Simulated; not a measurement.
# Mn3RhN: computed property card

Mn₃RhN:
Space group Pm-3m (No. 221); a = b = c = 3.706 Å, α = β = γ = 90.00°

```json
[
 {"atom": "Rh", "site": "1a", "symmetry": "m-3m", "x": "0.0000", "y": "0.0000", "z": "0.0000"},
 {"atom": "Mn", "site": "3c", "symmetry": "4/mm.m", "x": "0.0000", "y": "0.5000", "z": "0.5000"},
 {"atom": "N", "site": "1b", "symmetry": "m-3m", "x": "0.5000", "y": "0.5000", "z": "0.5000"}
]
```

Space group Pm-3m (No. 221), anti-perovskite; conventional cell a = 3.706 Å, b = 3.706 Å, c = 3.706 Å, α = 90.00°, β = 90.00°, γ = 90.00°.

Method: plane-wave PAW PBEsol. Structure relaxed to zero pressure with the same functional. Other levels are named where they apply.

Cell and energy:

```yaml
volume_per_atom: 10.18 Å³
density: 9.19 g/cm³
Formation energy from the elements (no fitted shifts): -0.20 eV/atom
```

Electronic structure:

```yaml
electronic_character: metallic (no gap)
Density of states at the Fermi level: 1.1 states/eV per atom (mean over ±0.08 eV)
Gap with spin–orbit coupling: none (metallic)
```

Magnetism:

```yaml
magnetic_order: non-magnetic (starting moments vanished)
```

Mechanics:

```yaml
Bulk modulus (Birch–Murnaghan fit): 318 GPa
Pressure derivative B′: 4.6
Elastic constants (relaxed ions, GPa): C11 = 623, C12 = 166, C44 = 158
mechanical_stability: stable (all eigenvalues of C positive)
hill_bulk_and_shear_moduli: 318 and 183 GPa
Young's modulus: 461 GPa
Poisson's ratio: 0.26
debye_temperature_from_the_elastic_constants: 682 K
```

Charges:

```yaml
bader_charges: Rh -0.64, Mn +0.69, N -1.44 e
```

The workflow started from an entry of the Crystallography Open Database (COD). Whether it is the stable phase at ambient conditions was not checked. Symmetry was held in the PBEsol relaxation; whether a distortion lowers the energy is not shown. The workflow began spin-polarised and lost its moments. The volume moved by -17 % from the start of the relaxation. The volume fell by over 15 % from the filed cell, which may lack light atoms or belong to other conditions. As this level gives no gap, shear constants depend on the k-mesh and smearing (Fermi–Dirac, 0.1 eV here). On the denser mesh and wider smearing of the elastic run this cell carries a stress of 0.5 GPa. The references are the lowest solids computed at this level, not always the standard phases (solids in place of the gases). Spin–orbit coupling is left out wherever it is not named.

Potentials: the later of the program's two PAW sets.
